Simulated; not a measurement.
# Property card for two-dimensional Mo

Mo:
```
CELL_PARAMETERS angstrom
      4.06703     0.00000     0.00000
     -2.03351     3.52215     0.00000
      0.00000     0.00000    26.00000
ATOMIC_POSITIONS crystal
  Mo 0.33333 0.66667 0.50000
  Mo 0.66667 0.33333 0.50000
```
The run is spin-polarised; directions of the spins, atom by atom: ↑ ↓.
Free-standing layer in the xy plane with vacuum along z and no interaction between images.

Method: plane-wave PAW r²SCAN+D4. Lattice and atoms are relaxed at this level; other levels are named.

Structure:

```yaml
In-plane lattice: a = 4.067 Å
distance_between_the_outermost_nuclei: 0.00 Å
```

Electronic structure:

```yaml
band_gap: 0.43 eV (direct)
valence_band_maximum: at K
conduction_band_minimum: at K
Ionisation potential (Kohn–Sham): 4.93 eV
Electron affinity (Kohn–Sham): 4.50 eV
Electron effective mass, in the valley at K: 0.69 mₑ
Hole effective mass, in the valley at K: 0.93 mₑ
```

Magnetism:

```yaml
magnetic_order: antiferromagnetic
net_moment: 0.00 μB per atom
```

Space group P6/mmm (flat honeycomb-type). The layer was typed in or built on a layer type; whether it exists free-standing was not checked. It is flat by the symmetry kept. The cell was relaxed with r²SCAN+D4 under the symmetry of its start, as lowered by the spin order; whether a distortion lowers the energy is not shown. The final state is antiferromagnetic, not a proven ground state; a ferromagnetic start, compared at the lattice before relaxation, lost its moments and ended higher in energy. Other orbital occupations within this spin state were not tried. Point labels and valley counts follow the cell and symmetry of the run, lower than the named group. Spin–orbit coupling is left out wherever it is not named.

Potentials: the later of the program's two PAW sets.
